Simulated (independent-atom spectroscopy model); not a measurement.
**Cs₂Pd₃Se₄: electron backscattering and penetration**

Material: Cs₂Pd₃Se₄, density 5.609 g/cm³ (from a DFT-relaxed cell). Simulated by single-scattering Monte Carlo in a thick homogeneous target (6000 tracks per energy, so values carry statistical noise): Dirac partial-wave elastic cross sections of free atoms and continuous slowing down by the Joy-Luo formula, without straggling or secondary electrons. Tracks are followed down to 3 % of the beam energy or 100 eV, whichever is larger.

Beam tilt 0° from the normal.

```tsv
beam (keV)	backscatter coefficient	mean exit energy / beam energy	depth holding 99 % of tracks (nm)	median deposition depth (nm)	radius holding 90 % of exits (nm)
2	0.36	0.72	55	16	24
3	0.37	0.71	94	27	44
25	0.37	0.73	2400	730	1300
```

Run: 0.94 s of CPU time on 1 thread of Intel(R) Xeon(R) Processor @ 2.60GHz (shared host), peak memory 0.87 GiB.
